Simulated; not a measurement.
Task: Each is relaxed and computed with DFT-r²SCAN with PAW potentials. Which is the only metal?
A. BN, Pm-3n (B on 6c, N on 6d)
B. BiB, zinc blende
C. BAs, P4_2/mnm (B on 4g, As on 4f)
D. BPt2, P6_3/mmc (B on 2c, Pt on 4f)

Result: D, BPt2, P6_3/mmc (B on 2c, Pt on 4f). BPt2: metal; BiB: gap 0.39 eV (direct); BAs: gap 0.89 eV (indirect); BN: gap 4.76 eV (indirect). Constructed cells (a structure type filled with these elements, in neither database checked): BiB, zinc blende. Typed or built starts, not in the databases checked: BAs, P4_2/mnm (B on 4g, As on 4f); BN, Pm-3n (B on 6c, N on 6d). Not the usual ambient phase: BAs, P4_2/mnm (B on 4g, As on 4f); BN, Pm-3n (B on 6c, N on 6d). Standing as an ambient phase not checked: BPt2, P6_3/mmc (B on 2c, Pt on 4f). All cells were relaxed under the symmetry of their starts (and spin orders); stability against distortions was not tested throughout. Rows with no word on spin ran without spin polarisation. Scalar-relativistic: spin–orbit coupling is off unless named, which matters more the heavier the elements.

Potentials: the later of the program's two PAW sets.
